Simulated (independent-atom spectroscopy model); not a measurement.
# Ion backscattering of Cr₈Co₃NiS₁₆

Material: Cr₈Co₃NiS₁₆, density 4.17 g/cm³ (from a DFT-relaxed cell). Simulated ion backscattering from a thin film (Rutherford cross sections with L'Ecuyer screening, mean atomic weights, no energy loss or resonances); ideal resolution, and atoms about as light as the ion give no peak.

Input settings:

```yaml
task: "rbs"
elements: ["Cr", "Co", "Ni", "S"]
counts: [8, 3, 1, 16]
density: 4.17   # g/cm^3
ion: "He"
ion_energy: 2.0   # MeV
scattering_angle: 165   # deg
```

Conditions: 2 MeV ⁴He ions, scattering angle 165°.

```
energy (keV)  assignment  relative intensity  kinematic factor  cross section (b/sr)
        1221           S                87.4            0.6105                 0.332
        1477          Cr               100.0            0.7384                 0.761
        1529          Ni                17.0            0.7645                  1.04
        1531          Co                47.6            0.7653                 0.965
```

**Question.** How do the shares of the listed intensity compare with the atomic fractions?

**Answer.** Cr: 39.7 % of the intensity, 28.6 % of the atoms; S: 34.7 % of the intensity, 57.1 % of the atoms; Co: 18.9 % of the intensity, 10.7 % of the atoms; Ni: 6.8 % of the intensity, 3.6 % of the atoms. The Rutherford cross section grows roughly as Z².
